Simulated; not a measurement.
Ta2CH2O2:
```xyz
7
Lattice="3.1831 0.0000 0.0000 -1.5915 2.7566 0.0000 0.0000 0.0000 40.0000" Properties=species:S:1:pos:R:3 pbc="T T F"
H      0.0000     1.8377    16.5716
O      0.0000     1.8377    17.5404
Ta     1.5915     0.9189    18.8956
C      0.0000     0.0000    20.0000
Ta     0.0000     1.8377    21.1044
O      1.5915     0.9189    22.4596
H      1.5915     0.9189    23.4284
```
The layer is periodic in x and y and isolated along z.

Relaxed with r²SCAN+D4. Special points in fractions of this cell's reciprocal vectors: Γ (0.000, 0.000, 0.000); M (0.500, 0.000, 0.000); K (0.333, 0.333, 0.000).

Task: List the band energies nearest the Fermi level at these points for DFT-r²SCAN+D4 with PAW potentials.

Result: In eV from the Fermi level; about four levels below and three above (degenerate sets whole), none deeper than 8.9 eV; … stands for higher levels left out; points with the same levels are listed once.

```tsv
k	below	above
Γ	-1.74 -1.74 -0.84 -0.31 -0.26	1.15 1.79 1.79
M	-6.37 -5.33 -4.96 -4.29	1.65 1.79 2.40
K	-5.34 -0.72 -0.55 -0.55	2.22 2.22 …
```

Space group P-3m1 (M2XT2 MXene (fcc sites)-type). The layer was typed in or built on a layer type; whether it exists free-standing was not checked. The r²SCAN+D4 relaxation kept the symmetry of its start; its stability against distortions is not shown here. The run is not spin-polarised. Scalar-relativistic: spin–orbit coupling is off unless named, which matters more the heavier the elements.

Potentials: the later of the program's two PAW sets.
